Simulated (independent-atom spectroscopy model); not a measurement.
# Ion backscattering of YbMoClO₄

Material: YbMoClO₄, density 4.797 g/cm³ (from a DFT-relaxed cell). Calculated for a thin film: kinematic factor at the mean atomic weight, Rutherford cross section in the laboratory frame with L'Ecuyer screening, area = atoms × cross section. Energy loss, isotope splitting and nuclear resonances are left out, resolution is ideal, and atoms about as light as the ion give no peak.

Conditions: 2 MeV ⁷Li ions, scattering angle 120°.

```
energy (keV)  assignment  relative intensity  kinematic factor  cross section (b/sr)
         481           O                 4.2            0.2407                 0.259
        1095          Cl                 5.8            0.5473                  1.43
        1605          Mo                36.2            0.8027                  8.98
        1771          Yb               100.0            0.8854                  24.8
```

Q: How do the shares of the listed intensity compare with the atomic fractions?

A: Yb: 68.4 % of the intensity, 14.3 % of the atoms; Mo: 24.8 % of the intensity, 14.3 % of the atoms; Cl: 3.9 % of the intensity, 14.3 % of the atoms; O: 2.9 % of the intensity, 57.1 % of the atoms. The Rutherford cross section grows roughly as Z².
